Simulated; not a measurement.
A geometry of AlFe away from equilibrium: step 2 of the relaxation of a relaxed AlFe cell, doubled along one cell vector, shaken by Gaussian noise of σ = 0.08 Å a coordinate. These are PBEsol (plane waves to 420 eV, PAW, scalar-relativistic) values and carry that method's errors. Γ-centred k-mesh 11×6×6 on the run's cell (coarser than for final values), Fermi–Dirac smearing 0.05 eV.

```xyz
8
Lattice="2.9560 0.0109 -0.0045 0.0217 5.9026 0.0133 -0.0086 0.0128 5.6313" Properties=species:S:1:pos:R:3 pbc="T T T"
Al     1.4704     0.0975     3.7139
Al     1.5006     3.0007     3.7211
Al     0.1148     1.4325     1.9985
Al    -0.0636     4.4793     2.0219
Fe     1.4364     0.0233     0.7385
Fe     1.5081     2.9840     0.7507
Fe     0.0165     1.4368     5.0677
Fe    -0.0126     4.4210     5.0475
```
Spin-polarised start, with parallel moments on Fe.

Question: Give the Cartesian forces on all atoms (eV/Å).

Answer: 
```tsv
atom	Fx	Fy	Fz
Al1	0.14	-0.80	0.59
Al2	-0.13	-0.37	0.33
Al3	-1.06	0.90	-0.03
Al4	0.61	-0.31	0.00
Fe5	0.57	-0.42	-0.37
Fe6	-0.14	-0.20	-0.15
Fe7	-0.19	0.84	-0.25
Fe8	0.18	0.37	-0.12
```

Question: What is the pressure?

Answer: +1.6 GPa, compression positive.

Question: How far above the relaxed end point is this geometry?

Answer: 0.03 eV/atom; the path ends in P4/nmm (No. 129) (AFLOW prototype AB_tP4_129_c_c (B11, as in TiCu)).

Spin state reached: ferromagnetic (net 0.84 μB/atom), from parallel starting moments; other spin orders were not run from this start.

The end of the path is a generated cell of AlFe: the first start was made by placing the elements on the sites of a structure type, and the end was not matched to a known phase here, so it may be hypothetical. Known forms of AlFe include space group No. 221.
